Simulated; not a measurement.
CuSnF6:
```yaml
crystal:
  lattice:
    - [2.49326, 1.43881, -4.57821]
    - [2.49284, 4.31968, 0.00000]
    - [4.98652, 0.00000, 0.00000]
  atoms:
    - { symbol: F, position: [0.74898, 0.75227, 0.10977] }
    - { symbol: F, position: [0.25102, 0.24773, 0.89023] }
    - { symbol: F, position: [0.74918, 0.38906, 0.75198] }
    - { symbol: F, position: [0.25082, 0.61094, 0.24802] }
    - { symbol: Sn, position: [0.50000, 0.50000, 0.50000] }
    - { symbol: Cu, position: [0.00000, 0.00000, 0.00000] }
    - { symbol: F, position: [0.25087, 0.89005, 0.61124] }
    - { symbol: F, position: [0.74913, 0.10995, 0.38876] }
```

Relaxed with LDA. Special points in fractions of this cell's reciprocal vectors: Γ (0.000, 0.000, 0.000); X (0.500, 0.000, 0.000); Y (0.000, 0.500, 0.000); Z (0.000, 0.000, 0.500); R (0.500, 0.500, 0.500); T (0.000, 0.500, 0.500); U (0.500, 0.000, 0.500); V (0.500, 0.500, 0.000).

Task: List the band energies nearest the Fermi level at these points for the unnamed program at the LDA level (PAW).

Result: In eV from the Fermi level; about four levels below and three above (degenerate sets whole), none deeper than 8.9 eV; … stands for higher levels left out; points with the same levels are listed once (Z and R are as Y, U and V as T).

```
k                          below           above
-  -----------------------------  --------------
Γ  -2.75 -2.74 -1.13 -1.10 -1.10  0.11 0.11 2.30
X  -1.10 -1.10 -1.09 -0.14 -0.14     3.84 6.41 …
Y        -1.15 -1.04 -0.18 -0.04  3.94 6.77 8.86
T        -1.26 -1.14 -0.95 -0.28  0.10 4.45 7.94
```

The relaxed cell is close to space group R-3, while the measured cell it started from is triclinic: the relaxation without spin lost the Jahn–Teller distortion expected of Cu²⁺ (d⁹). The workflow started from an entry of the Crystallography Open Database (COD), which files this formula under 2 space groups. Whether it is the stable phase at ambient conditions was not checked. The cell was relaxed with LDA under the symmetry of its start; whether a distortion lowers the energy is not shown. The run is not spin-polarised. No Hubbard U is applied. Cu²⁺ has an unpaired electron, so the partly filled bands at the Fermi level belong to this spin-free, undistorted state and don't show that the compound is a metal. Point labels and valley counts follow the cell and symmetry of the run, lower than the named group. Spin–orbit coupling is left out wherever it is not named.

Potentials: the later of the program's two PAW sets.
